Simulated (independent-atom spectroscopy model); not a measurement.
**Microprobe k-ratios of Pr₂B₃Cl**

Material: Pr₂B₃Cl, density 5.76 g/cm³ (from a cell in the Crystallography Open Database). k-ratios are calculated against notional pure-element standards by Monte Carlo with 8000 tracks; absorption is included, secondary fluorescence is not, and H to Be give no line. Absorption of lines under 1 keV comes from tables that are poor there, so their k-ratios are uncertain by tens of per cent; lines near an edge of the matrix are ill-defined too.

Beam 15 keV at normal incidence, take-off angle 40°.

```
 line  mass share (%)  k-ratio  k / mass fraction  escaping fraction  mean depth (nm)
Pr Lα            80.6    0.750               0.93               0.94              240
 B Kα             9.3    0.107               1.15               0.24              340
Cl Kα            10.1   0.0944               0.93               0.75              290
```

Run: 0.56 s of CPU time on 1 thread of Intel(R) Xeon(R) Processor @ 2.60GHz (shared host), peak memory 0.87 GiB. The time includes the standards where they had not yet been cached.
